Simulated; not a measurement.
Task: Name crystals whose computed values (r²SCAN (plane waves, PAW)) fall in these windows: Θ_D (K) 420 to 530; G_Hill (GPa) 65 to 84.

Result: 

```json
[
 {"crystal": "CeO2, fluorite", "Θ_D (K)": "466", "G_Hill (GPa)": "78.2"},
 {"crystal": "AlRu2C, P6_3/mmc (Al on 2d, Ru on 4f, C on 2a)", "Θ_D (K)": "445", "G_Hill (GPa)": "77.5"},
 {"crystal": "GaN, Pm-3n (Ga on 6c, N on 6d)", "Θ_D (K)": "516", "G_Hill (GPa)": "69.5"},
 {"crystal": "Fe, bcc (W type)", "Θ_D (K)": "423", "G_Hill (GPa)": "65.3"},
 {"crystal": "AlPd, P2_13 (Al on 4a, Pd on 4a)", "Θ_D (K)": "424", "G_Hill (GPa)": "73.8"}
]
```
Others may fit too.

In CeO2 the 4f shell is treated as valence and is formally empty, and the state reached is a non-magnetic insulator, as expected. Spin orders computed, not proven ground states: Fe, bcc (W type) ferromagnetic. Typed or built starts, not in the databases checked: AlRu2C, P6_3/mmc (Al on 2d, Ru on 4f, C on 2a); GaN, Pm-3n (Ga on 6c, N on 6d). Not the usual ambient phase: GaN, Pm-3n (Ga on 6c, N on 6d). Standing as an ambient phase not checked: AlPd, P2_13 (Al on 4a, Pd on 4a). Began spin-polarised and lost the moments: CeO2, fluorite. Perhaps ordered models of mixed-site phases: AlPd, P2_13 (Al on 4a, Pd on 4a). All cells were relaxed under the symmetry of their starts (and spin orders); stability against distortions was not tested throughout. Rows with no word on spin ran without spin polarisation. No Hubbard U is applied. Scalar-relativistic: spin–orbit coupling is off unless named, which matters more the heavier the elements.

Potentials: the later of the program's two PAW sets.
